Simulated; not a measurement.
# AcTe (zincblende structure)

Method: PBEsol, scalar-relativistic; no spin polarisation; PAW, 600 eV, Γ-centred 8×8×8 mesh, 0.05 eV Gaussian smearing. The datasets are the program's generated set soft_2.

```cif
data_structure
_symmetry_space_group_name_H-M 'P 1'
_symmetry_Int_Tables_number 1
_cell_length_a 5.2121
_cell_length_b 5.2121
_cell_length_c 5.2121
_cell_angle_alpha 60.000
_cell_angle_beta 60.000
_cell_angle_gamma 60.000
_cell_volume 100.12
loop_
_atom_site_label
_atom_site_type_symbol
_atom_site_fract_x
_atom_site_fract_y
_atom_site_fract_z
_atom_site_occupancy
Ac1 Ac 0.00000 0.00000 0.00000 1
Te1 Te 0.25000 0.25000 0.25000 1
```

The structure was built from a prototype; whether the compound forms in it isn't claimed.

The cell above was scaled in volume, its shape and atoms being fixed by the lattice's symmetry. Energies are counted from the cell above.

| V (Å³/atom) | ΔE (meV/atom) | P (GPa) |
| --- | --- | --- |
| 48.06 | 9.5 | 1.57 |
| 49.06 | 2.3 | 0.75 |
| 50.06 | 0.0 | 0.01 |
| 51.06 | 2.1 | -0.66 |
| 52.06 | 8.1 | -1.25 |

(1) What do the points give for the equilibrium volume, the bulk modulus and its pressure derivative (third-order Birch–Murnaghan)?

Answer:

(1) V0 = 50.07 Å³/atom, B0 = 35 GPa, B0′ = 4.1.

B0·V0 = 35.1 GPa × 50.07 Å³ = 10.96 eV/atom sets the scale: near the minimum ΔE ≈ ½ B0 V0 x², with x = V/V0 − 1, and a pressure of 0.4 GPa squeezes the volume by about 1 %. At the ends of the curve: x = −4.0 % predicts 8.9 meV/atom and the run gives 9.5; x = +4.0 % predicts 8.7 meV/atom and the run gives 8.1. Compression costs more and expansion less than the parabola says, since the crystal stiffens as it shrinks; B0′ measures that.

No spin–orbit coupling, a notable omission for heavy elements. The cell is a metal with an odd number of electrons, and spin polarisation wasn't tried.

Cost: 5 of the runs behind this (PBEsol single point; inputs of 2 atoms) needed 4.1 to 18 s of wall time each (median 5.1 s), on 4 threads (processor not recorded). The program was a development build.
